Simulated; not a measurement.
Y$_{2}$H$_{2}$C: reading a single point

```xyz
5
Lattice="1.8412 3.1891 0.0000 -1.8412 3.1891 0.0000 0.0000 0.0000 6.0413" Properties=species:S:1:pos:R:3 pbc="T T T"
H    -0.0002    2.1261    3.6671
H     0.0002    4.2520    2.3742
Y    -0.0002    2.1261    1.3684
Y     0.0002    4.2520    4.6729
C     0.0000    0.0000    0.0000
```

The numbers come from plane-wave PAW DFT: r2SCAN, no spin polarisation, 500 eV, 11×11×6 Γ-centred k points, fermi-dirac occupations (width 0.1 eV). Nothing was relaxed.

Problem. Metal or insulator?

Solution. It is a metal, with about 0.14 states/eV a cell as the mean within 0.25 eV of the Fermi level, mostly Y d (54 %), C p (25 %) and H s (16 %).

Problem. Which atom feels the largest force, and which way?

Solution. The largest is on Y3 (and as large on other atoms): 0.35 eV/Å, components (0.00, 0.00, -0.35). It makes 180° with the line to a nearest neighbour, H1 at 2.30 Å, pointing away from it.

Problem. What do density and ELF say about some of the short contacts?

Solution. H–Y at 2.30 Å: least valence density 0.21 e/Å³ and ELF 0.14 there. H–H at 2.49 Å: least valence density 0.10 e/Å³ and ELF 0.15 there. Y–C at 2.53 Å: least valence density 0.32 e/Å³ and ELF 0.20 there. Both are smooth PAW fields, read partly inside the augmentation spheres.

Problem. Is the cell too large or too small?

Solution. The pressure is -2.0 GPa (compression positive), so with the atoms held at these fractions the cell would first shrink.

Origin: a database entry at a rescaled volume.

Cost: the run behind this (5 atoms in its input) needed 34 s on one thread (processor not recorded). The program was a development build.
